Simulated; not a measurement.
BaTe:
```cif
data_BaTe
_chemical_formula_sum 'Ba1 Te1'
_space_group_name_H-M_alt 'P 1'
_space_group_IT_number 1
_cell_length_a 4.85509
_cell_length_b 4.85509
_cell_length_c 4.85509
_cell_angle_alpha 60.000
_cell_angle_beta 60.000
_cell_angle_gamma 60.000
loop_
_space_group_symop_operation_xyz
  'x, y, z'
loop_
_atom_site_label
_atom_site_type_symbol
_atom_site_fract_x
_atom_site_fract_y
_atom_site_fract_z
_atom_site_occupancy
Ba1 Ba 0.00000 0.00000 0.00000 1
Te1 Te 0.50000 0.50000 0.50000 1
```

Relaxed with LDA.

Task: Decompose the optical modes at the zone centre into irreducible representations, and say which are infrared and Raman allowed.

Result: Point group m-3m: Γ_opt = T1u. Infrared: T1u. Raman: none.

Task: Assign frequencies (DFPT, DFT-LDA with PAW potentials; without the LO–TO term).

Result: T1u 100 cm⁻¹.

Space group Fm-3m (rock salt). Symmetry was held in the LDA relaxation; of distortions, only those at the zone centre were tested. Spin–orbit coupling is left out wherever it is not named.

Potentials: the later of the program's two PAW sets.
